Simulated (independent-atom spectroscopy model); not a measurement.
X-ray reflectivity of LiF / BN / Be / Si

Simulated: specular X-ray reflectivity by Parratt recursion with Névot-Croce roughness and Henke factors; no beam divergence or background; θ is the grazing angle of incidence, not 2θ. Photon energy 10000 eV; layers from the top.

| layer | density (g/cm³) | thickness (nm) | roughness of its top (nm) |
| --- | --- | --- | --- |
| LiF | 2.39 | 3.03 | 0.3 |
| BN | 1.91 | 12.3 | 0.25 |
| Be | 1.6 | 4.04 | 0.42 |
| Si | 2.33 | substrate | 0.49 |

(θ (°), log₁₀ R): (0.090, 0.00), (0.130, 0.00), (0.170, -0.05), (0.210, -0.95), (0.250, -1.36), (0.290, -2.43), (0.330, -2.35), (0.370, -2.04), (0.410, -2.21), (0.450, -2.79), (0.490, -3.48), (0.530, -2.91), (0.570, -2.80), (0.610, -3.03), (0.650, -3.57), (0.690, -3.81), (0.730, -3.52), (0.770, -3.53), (0.810, -3.82), (0.850, -4.16), (0.890, -4.10), (0.930, -4.07), (0.970, -4.32), (1.010, -4.74), (1.050, -4.57), (1.090, -4.39), (1.130, -4.53), (1.170, -5.10), (1.210, -5.32), (1.250, -4.77), (1.290, -4.66), (1.330, -4.90), (1.370, -5.50), (1.410, -5.33), (1.450, -4.96), (1.490, -4.93), (1.530, -5.16), (1.570, -5.45), (1.610, -5.36), (1.650, -5.23), (1.690, -5.28), (1.730, -5.44), (1.770, -5.50), (1.810, -5.47), (1.850, -5.53), (1.890, -5.71), (1.930, -5.84), (1.970, -5.76), (2.010, -5.73), (2.050, -5.88)

The reflectivity stays below one half from 0.21° on. Away from its ends the grid shows 10 minima deeper than 0.02 in log₁₀ R, and log₁₀ R is -5.9 at 2.05°.
